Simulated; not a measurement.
Relaxation of a generated cell, ZnCu built in the AFLOW prototype AB_oI4_44_a_b (as in GaAs); 2 atoms in the cell, which starts as Imm2 (No. 44), oI4; a = 4.487 Å, b = 4.609 Å, c = 2.468 Å, α = β = γ = 90.00°. Computed with PBE (plane waves to 420 eV, PAW, scalar-relativistic). Γ-centred k-mesh 15×15×15 on the run's cell (coarser than for final values), Fermi–Dirac smearing 0.05 eV. This is the first round of the run.

The optimiser's lines from the output (shortened; P is positive under compression):

```
relax step   1: F+E_penalty+E_count = -9943.72688011 eV  Δ(F+E_penalty+E_count) = +0.000e0 eV  max|allowed force component| = 5.134e-2 eV/Å  Δτ_max = 0.0000 Å  P = +13.843 GPa  Ω = 25.526 Å³  (6 SCF iters, dr2 threshold 1.00e-7 eV, accepted)
relax step   2: F+E_penalty+E_count = -9943.84320202 eV  Δ(F+E_penalty+E_count) = -1.163e-1 eV  max|allowed force component| = 9.977e-2 eV/Å  Δτ_max = 0.0090 Å  P = +6.787 GPa  Ω = 26.814 Å³  (6 SCF iters, dr2 threshold 2.00e-7 eV, accepted)
relax step   3: F+E_penalty+E_count = -9943.93011917 eV  Δ(F+E_penalty+E_count) = -8.692e-2 eV  max|allowed force component| = 1.174e-1 eV/Å  Δτ_max = 0.0356 Å  P = +1.255 GPa  Ω = 28.197 Å³  (8 SCF iters, dr2 threshold 2.00e-7 eV, accepted)
relax step   4: F+E_penalty+E_count = -9943.95115516 eV  Δ(F+E_penalty+E_count) = -2.104e-2 eV  max|allowed force component| = 5.043e-4 eV/Å  Δτ_max = 0.0478 Å  P = +0.401 GPa  Ω = 28.744 Å³  (9 SCF iters, dr2 threshold 2.00e-7 eV, accepted)
relax step   5: F+E_penalty+E_count = -9943.95377230 eV  Δ(F+E_penalty+E_count) = -2.617e-3 eV  max|allowed force component| = 7.909e-5 eV/Å  Δτ_max = 0.0001 Å  P = -0.047 GPa  Ω = 28.779 Å³  (6 SCF iters, dr2 threshold 2.00e-7 eV, accepted)
relax step   6: F+E_penalty+E_count = -9943.95382552 eV  Δ(F+E_penalty+E_count) = -5.322e-5 eV  max|allowed force component| = 5.974e-5 eV/Å  Δτ_max = 0.0000 Å  P = +0.003 GPa  Ω = 28.760 Å³  (5 SCF iters, dr2 threshold 8.74e-8 eV, accepted)
relax step   7: F+E_penalty+E_count = -9943.95909881 eV  Δ(F+E_penalty+E_count) = -5.273e-3 eV  max|allowed force component| = 6.254e-5 eV/Å  Δτ_max = 0.0000 Å  P = +0.295 GPa  Ω = 28.760 Å³  stress off target by 7.07e-1 GPa  SCF on the basis re-selected at this cell (its energy is not comparable with the rows above)  (10 SCF iters)
relax step   8: F+E_penalty+E_count = -9943.95939591 eV  Δ(F+E_penalty+E_count) = -2.971e-4 eV  max|allowed force component| = 1.106e-4 eV/Å  Δτ_max = 0.0000 Å  P = -0.042 GPa  Ω = 28.925 Å³  (6 SCF iters, dr2 threshold 2.00e-7 eV, accepted)
relax step   9: F+E_penalty+E_count = -9943.95941693 eV  Δ(F+E_penalty+E_count) = -2.102e-5 eV  max|allowed force component| = 5.964e-4 eV/Å  Δτ_max = 0.0002 Å  P = +0.007 GPa  Ω = 28.922 Å³  (5 SCF iters, dr2 threshold 5.76e-8 eV, accepted)
relax step  10: F+E_penalty+E_count = -9943.95951607 eV  Δ(F+E_penalty+E_count) = -9.915e-5 eV  max|allowed force component| = 5.784e-4 eV/Å  Δτ_max = 0.0000 Å  P = -0.002 GPa  Ω = 28.922 Å³  stress off target by 5.68e-3 GPa  SCF on the basis re-selected at this cell (its energy is not comparable with the rows above)  (9 SCF iters)
```

From the first to the last row the energy changes by -0.12 eV/atom and the volume by +13.3 %. The last row is marked as not comparable with the walk above it, whose basis was carried along; it does compare with step 1, since both stand on a basis selected at the nominal cutoff for their own cell.

Later rounds, restarted from the end of this one on a renewed k-mesh, logged 12 more steps and released under 0.01 eV/atom more. The final structure after all rounds: Immm (No. 71), oI4; a = 2.5707 Å, b = 4.3644 Å, c = 5.1519 Å, α = 90.00°, β = 90.00°, γ = 90.00°. Between re-selections the logged energies stand on a plane-wave basis carried along with the cell. No spin polarisation in the result.

The run could not lower the symmetry of its start; a shaken copy of this end point relaxes with PBE to I4₁/amd (No. 141), 0.21 eV/atom lower.

The relaxed structure here is a generated cell of ZnCu: the first start was made by placing the elements on the sites of a structure type, and the end was not matched to a known phase here, so it may be hypothetical. Known forms of ZnCu include space group No. 221.
